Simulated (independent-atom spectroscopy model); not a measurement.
## Zr₂Rh: photoelectron survey

Material: Zr₂Rh, density 8.013 g/cm³ (from a cell in the Crystallography Open Database). Simulated without chemical shifts from Dirac-Slater cross sections, dipole angular factors and TPP-2M paths; analyser transmission is flat. The TPP-2M gap parameter is set to 0, which shortens the paths if the solid is an insulator. Listed are full shells bound by more than 14 eV, with kinetic energy above 150 eV and area above 1 % of the strongest (a doublet is listed only if both partners pass the cuts on binding and kinetic energy, and then whole if its stronger partner passes 1 %); Auger lines and the 2s levels of N, O and F are left out, and shallow levels are bands in real solids.

Conditions: photon energy 1253.6 eV, 60° between source and analyser.

```
binding energy (eV)  assignment  relative intensity
               27.1    Zr 4p3/2                15.9
               28.5    Zr 4p1/2                 8.2
               47.3    Rh 4p3/2                13.0
               50.5    Rh 4p1/2                 6.6
               50.6       Zr 4s                 8.2
               81.4       Rh 4s                 6.1
              178.8    Zr 3d5/2               100.0
              181.1    Zr 3d3/2                68.6
              307.2    Rh 3d5/2                88.9
              311.9    Rh 3d3/2                61.0
              329.8    Zr 3p3/2                95.4
              343.5    Zr 3p1/2                47.8
              430.3       Zr 3s                35.3
              496.5    Rh 3p3/2                56.5
              521.3    Rh 3p1/2                27.3
              628.1       Rh 3s                18.4
```
